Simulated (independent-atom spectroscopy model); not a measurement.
Calculated: refractive index n = 1 − δ + i β from Henke atomic scattering factors, independent atoms; the tables cover 30 eV to 30 keV.

The intended calculation: ThGaNi, density 10.502 g/cm³, photon energy 5414.7 eV.

**Question.** This was typed. What does the program do?

```yaml
formula: ThGaNi
density: 10502   # g/cm3
photon_energy: 5414.7   # eV
```

**Answer.** It runs and returns δ = 5.770e-02, β = 1.098e-02. The density was typed in kg/m³, 1000 times too large, and δ and β scale with it. The sound input gives δ = 5.770e-05 and β = 1.098e-05.
